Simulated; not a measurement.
**Zn2SnO4: computed property card**

Zn₂SnO₄:
```cif
data_O32Sn8Zn16
_chemical_formula_sum 'Zn16 Sn8 O32'
_space_group_name_H-M_alt 'Fd-3m :1'
_space_group_IT_number 227
_space_group_name_Hall 'F 4d 2 3 -1d'
_cell_length_a 8.63653
_cell_length_b 8.63653
_cell_length_c 8.63653
_cell_angle_alpha 90.000
_cell_angle_beta 90.000
_cell_angle_gamma 90.000
loop_
_atom_site_label
_atom_site_type_symbol
_atom_site_symmetry_multiplicity
_atom_site_Wyckoff_symbol
_atom_site_fract_x
_atom_site_fract_y
_atom_site_fract_z
_atom_site_occupancy
Zn1 Zn 16 c 0.12500 0.12500 0.12500 1
Sn1 Sn 8 b 0.50000 0.50000 0.50000 1
O1 O 32 e 0.36753 0.36753 0.36753 1
```
(The calculation used a cell of 14 atoms; values per cell refer to that cell.)

Space group Fd-3m (No. 227), spinel; conventional cell a = b = c = 8.637 Å, α = β = γ = 90.00°.

Method: DFT-PBEsol with PAW potentials. Geometry: relaxed at this level of theory. Other levels are named where they apply.

### Cell and energy

- Volume per atom: 11.50 Å³
- Density: 6.46 g/cm³
- Formation energy from the elements (no fitted shifts): -1.43 eV/atom

### Electronic structure

- Band gap = 0.44 eV (direct)
- Valence-band maximum = at Γ
- Conduction-band minimum = at Γ
- Electron effective mass = 0.17 mₑ (isotropic)
- Electron effective mass with spin–orbit coupling = 0.17 mₑ (isotropic)
- Hole effective mass, band 1 of 2 at the edge = 8.1 along [100], 2.8 along [110], 1.7 along [111] (mₑ)
- Hole effective mass, band 2 of 2 at the edge = 0.93 along [100], 1.2 along [110], 1.7 along [111] (mₑ)
- Hole effective mass with spin–orbit coupling, band 1 of 2 at the edge = 7.7 along [100], 2.8 along [110], 1.8 along [111] (mₑ)
- Hole effective mass with spin–orbit coupling, band 2 of 2 at the edge = 0.93 along [100], 1.2 along [110], 1.5 along [111] (mₑ)
- HSE06 gap on the PBEsol cell = 2.26 eV
- Gap with spin–orbit coupling = 0.44 eV

### Mechanics

- Bulk modulus (Birch–Murnaghan fit) = 168 GPa
- Pressure derivative B′ = 4.6
- Elastic constants (relaxed ions, GPa) = C11 = 202, C12 = 151, C44 = 75.1
- Mechanical stability = stable (all eigenvalues of C positive)
- Hill bulk and shear moduli = 168 and 48.7 GPa
- Young's modulus = 133 GPa
- Poisson's ratio = 0.37
- Debye temperature from the elastic constants = 408 K

### Phonons

- Highest zone-centre frequency (without LO–TO term): 672 cm^-1
- Zone-centre stability: no imaginary mode at Γ

The cell is a constructed one: a structure type filled with these elements; the Crystallography Open Database copy checked does not list it. Its standing as an ambient phase is unchecked. Symmetry was held in the PBEsol relaxation. The references are the lowest solids computed at this level, not always the standard phases (solids in place of the gases). Spin–orbit coupling is left out wherever it is not named.

Potentials: the earlier of the program's two PAW sets. The files were generated under PBE; for other functionals the program regenerates the frozen cores, and for LDA and PBEsol the local potential too.
